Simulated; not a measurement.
SiO$_{2}$ in space group P3_221 (No. 154; Si on 3a, O on 6c) at seven volumes, PBEsol in a plane-wave PAW code, shape and atoms relaxed at each. One row is withheld.

```json
[
 {"V (Å³/atom)": "11.666", "P (GPa)": "3.93", "gap on the k-mesh (eV)": "5.98"},
 {"V (Å³/atom)": "12.051", "P (GPa)": "?", "gap on the k-mesh (eV)": "?"},
 {"V (Å³/atom)": "12.436", "P (GPa)": "1.07", "gap on the k-mesh (eV)": "5.81"},
 {"V (Å³/atom)": "12.820", "P (GPa)": "0.01", "gap on the k-mesh (eV)": "5.73"},
 {"V (Å³/atom)": "13.205", "P (GPa)": "-0.84", "gap on the k-mesh (eV)": "5.66"},
 {"V (Å³/atom)": "13.589", "P (GPa)": "-1.60", "gap on the k-mesh (eV)": "5.59"},
 {"V (Å³/atom)": "13.974", "P (GPa)": "-2.07", "gap on the k-mesh (eV)": "5.49"}
]
```

Q: Fit the shown pressures and predict the withheld one.

A: Third-order Birch–Murnaghan: P = (3/2)B₀(x^(7/2) − x^(5/2))[1 + (3/4)(B′ − 4)(x − 1)] with x = (V₀/V)^(2/3). Least squares on the six rows gives V₀ = 12.822 Å³/atom, B₀ = 31.55 GPa, B′ = 5.89. At V = 12.051, x = 1.0422 and P = 2.35 GPa. The run itself gave 2.36 GPa.

Q: Do the same for the gap.

A: A parabola in y = ln(V/V₀) gives E_g = 5.73 + (-2.7)y + (-1)y² eV; at y = -0.0620 that is 5.90 eV. The run gave 5.89 eV.

Symmetry was held in the PBEsol relaxation.

Potentials: the earlier of the program's two PAW sets. The files were generated under PBE; for other functionals the program regenerates the frozen cores, and for LDA and PBEsol the local potential too.
